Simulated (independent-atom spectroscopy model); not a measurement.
# Electron backscattering and penetration of NaHF₂

Material: NaHF₂, density 2.145 g/cm³ (from a cell in the Crystallography Open Database). Monte Carlo simulation with 6000 electron tracks, free-atom Dirac elastic cross sections and the Joy-Luo stopping power; no straggling, secondaries or channelling.

Beam tilt 30° from the normal.

| beam (keV) | backscatter coefficient | mean exit energy / beam energy | depth holding 99 % of tracks (nm) | median deposition depth (nm) | radius holding 90 % of exits (nm) |
| --- | --- | --- | --- | --- | --- |
| 3 | 0.15 | 0.60 | 160 | 56 | 110 |
| 15 | 0.13 | 0.60 | 2400 | 920 | 1600 |
| 25 | 0.13 | 0.59 | 5900 | 2200 | 4200 |

Run: 0.92 s of CPU time on 1 thread of Intel(R) Xeon(R) Processor @ 2.60GHz (shared host), peak memory 0.87 GiB.
